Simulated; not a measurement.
In DFT-PBE with PAW potentials, TiO2 in the monoclinic phase (P2_1/c; Ti on 4e, O on 4e, O on 4e) relaxes to a = 4.855 Å, b = 4.905 Å, c = 5.105 Å, β = 100.3°. Its formation energy from the elements is -2.97 eV/atom, with no fitted shifts.

It is gapped at this level: 2.36 eV (indirect). The electron mass is 1.6, 5.1, 5.1 mₑ (principal values). The hole mass is 0.38, 3.1, 16 mₑ (principal values).

The workflow started from a Materials Project entry (that database holds measured and hypothetical structures alike); the Crystallography Open Database files this formula in space group No. 14, but the cells were not matched. It is not the phase usual at ambient conditions (space group No. 61, 136, 141). The PBE relaxation kept the symmetry of its start; its stability against distortions is not shown here. No spin polarisation was allowed. The references are the lowest solids computed at this level, not always the standard phases (solids in place of the gases).

Potentials: the later of the program's two PAW sets.
